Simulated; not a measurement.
Cs2PtC2 in space group P-3m1 (No. 164; Cs on 2d, Pt on 1a, C on 2c) under volume change, r²SCAN (plane waves, PAW), shape and atoms relaxed at each volume.

```json
[
 {"V (Å³/atom)": "26.604", "E − E(relaxed) (meV/atom)": "23.9", "P (GPa)": "3.20", "gap on the k-mesh (eV)": "1.37"},
 {"V (Å³/atom)": "27.481", "E − E(relaxed) (meV/atom)": "10.0", "P (GPa)": "1.94", "gap on the k-mesh (eV)": "1.37"},
 {"V (Å³/atom)": "28.358", "E − E(relaxed) (meV/atom)": "2.3", "P (GPa)": "0.88", "gap on the k-mesh (eV)": "1.37"},
 {"V (Å³/atom)": "29.235", "E − E(relaxed) (meV/atom)": "0.0", "P (GPa)": "0.00", "gap on the k-mesh (eV)": "1.37"},
 {"V (Å³/atom)": "30.112", "E − E(relaxed) (meV/atom)": "2.1", "P (GPa)": "-0.74", "gap on the k-mesh (eV)": "1.36"},
 {"V (Å³/atom)": "30.990", "E − E(relaxed) (meV/atom)": "7.9", "P (GPa)": "-1.35", "gap on the k-mesh (eV)": "1.35"},
 {"V (Å³/atom)": "31.867", "E − E(relaxed) (meV/atom)": "16.8", "P (GPa)": "-1.87", "gap on the k-mesh (eV)": "1.33"}
]
```

What does a third-order Birch–Murnaghan fit give for V₀, B₀ and B′?

V₀ = 29.24 Å³/atom, B₀ = 26.8 GPa, B′ = 5.0.

The workflow started from a Materials Project entry (that database holds measured and hypothetical structures alike); the Crystallography Open Database files this formula in space group No. 164, but the cells were not matched. Whether it is the stable phase at ambient conditions was not checked. The r²SCAN relaxation kept the symmetry of its start; whether a distortion lowers the energy is not shown. The run is not spin-polarised. Spin–orbit coupling is left out wherever it is not named.

Potentials: the later of the program's two PAW sets.
